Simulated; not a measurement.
# Structures of Ca$_{2}$MgPd$_{2}$: which is lowest?

Plane-wave DFT with scalar-relativistic PAW potentials, cutoff 420 eV, Γ-centred meshes chosen by cell and gap, Gaussian smearing with energies taken to zero width. Every cell was relaxed (cell and atoms) in a run of its own, within the symmetry of its start. Functional: PBE.

Relaxed structures (starts from databases or built by putting these elements on another compound's sites):
A. I4/mmm, 5 atoms in the computed cell, a = 5.651 Å, c = 8.020 Å; sites (symmetry × multiplicity) Ca -4m2 × 4, Mg 4/mmm × 2, Pd 4mm × 4; start: built
B. P-3m1, 5 atoms in the computed cell, a = 4.656 Å, c = 6.504 Å; sites (symmetry × multiplicity) Ca 3m. × 2, Mg -3m. × 1, Pd 3m. × 2; start: built

Task: Rank them by energy. Could pressure change the order?

Result:
| structure | group | E − E(lowest) (meV/atom) | V (Å³/atom) | gap on mesh (eV) |
| --- | --- | --- | --- | --- |
| B | P-3m1 | 0.0 | 24.41 | 0.00 |
| A | I4/mmm | 143 | 25.61 | 0.00 |

B is lowest, 143 meV/atom under A. The lowest is also the densest of these, so pressure wouldn't bring one of the others in at first order. Other structures may lie lower than all of these, and vibrations aren't counted.

Timing: of two timed runs behind this (PBE cell relaxation; inputs of 5 atoms), the shorter needed 2.8 min of wall time and the longer 13 min, on one thread of Arm Neoverse V1. Launch command: `dft run input.yaml --threads 1 --pin off --max-ram 2560MiB --backend cpu --events-out ev --progress --plain --runs-dir out`. The hosts were shared, and the program was a development build.
